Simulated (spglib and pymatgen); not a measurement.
Film: CdI2, P-3m1 (No. 164), a = b = 4.2910 Å, c = 7.3036 Å, α = β = 90.00°, γ = 120.00°.

Substrate: Cu, Fm-3m (No. 225), a = b = c = 3.5774 Å, α = β = γ = 90.00°; face (001).

Find a small coincidence cell for low-index faces of CdI2 on Cu (001), and its misfit.

This is not unique; one that fits is lattice matching after Zur and McGill, cells up to 250 Å², about 3 % in length and 1 % in angle, strain as put on the film; geometry alone, chemistry at the interface ignored.

```csv
film face,film meshes,substrate meshes,area (Å²),side 1 (Å),side 2 (Å),angle (°),strain 1 (%),strain 2 (%)
(001),6,15,96.0,7.59,12.65,90.0,+2.1,-1.7
(100),5,24,153.6,7.15,21.46,90.0,-2.0,+0.0
(110),4,34,217.6,14.75,14.75,90.0,+1.0,-0.8
(012),3,20,128.0,10.12,12.65,90.0,-2.9,-1.7
```

Cu: Coordinates from mp-30 of the Materials Project (computed, not measured).

Structure: Materials Project mp-567259, relaxed with DFT. (spglib and pymatgen; tolerance 0.01 Å.)
